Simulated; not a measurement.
Relaxed-ion elastic tensor of GePd (CsCl type, Pm-3m) in GPa (Voigt order), PBEsol (plane waves, PAW); density 9.81 g/cm³, 15.16 Å³ per atom.

```
 171   133   133   0.0   0.0   0.0
 133   171   133   0.0   0.0   0.0
 133   133   171   0.0   0.0   0.0
 0.0   0.0   0.0  27.3   0.0   0.0
 0.0   0.0   0.0   0.0  27.3   0.0
 0.0   0.0   0.0   0.0   0.0  27.3
```

Problem. Is the crystal mechanically stable?

Solution. Yes: the smallest eigenvalue of C is 27.3 GPa.

Problem. Work out the Voigt, Reuss and Hill averages.

Solution. K_V = 146, K_R = 146, K_H = 146; G_V = 24.0, G_R = 23.3, G_H = 23.7 GPa.

Problem. Give Young's modulus, Poisson's ratio, Pugh's ratio and the universal anisotropy index.

Solution. E = 9KG/(3K + G) = 67.4 GPa; ν = 0.42; K/G = 6.16 (ductile by the Pugh limit of 1.75); A_U = 5G_V/G_R + K_V/K_R − 6 = 0.15.

Problem. Estimate the sound speeds and the Debye temperature.

Solution. v_l = √((K + 4G/3)/ρ) = 4250 m/s, v_t = √(G/ρ) = 1550 m/s, mean 1770 m/s; Θ = (h/k)(3n/4πV)^(1/3) v_m = 212 K.

Problem. Give the Zener ratio and Young's modulus along [100], [110] and [111].

Solution. A = 2C44/(C11 − C12) = 1.42; 1/E = S11 − 2(S11 − S12 − S44/2)Γ with Γ = 0, 1/4, 1/3 gives 55.2, 70.1, 77.0 GPa.

Problem. Solve the Christoffel equation for the three sound speeds along [100], [110], [111].

Solution. Eigenvalues of C_ijkl n_j n_l equal ρv². In km/s, slowest first: [100] 1.67, 1.67, 4.18; [110] 1.40, 1.67, 4.28; [111] 1.49, 1.49, 4.31.

The cell is a constructed one: a structure type filled with these elements; neither database checked (COD, Materials Project) lists it. COD files the formula under space group No. 62. Whether it is the stable phase at ambient conditions was not checked. The PBEsol relaxation kept the symmetry of its start; its stability against distortions is not shown here. No spin polarisation was allowed. As this level gives no gap, shear constants depend on the k-mesh and smearing (Fermi–Dirac, 0.1 eV here).

Potentials: the earlier of the program's two PAW sets. The files were generated under PBE; for other functionals the program regenerates the frozen cores, and for LDA and PBEsol the local potential too.
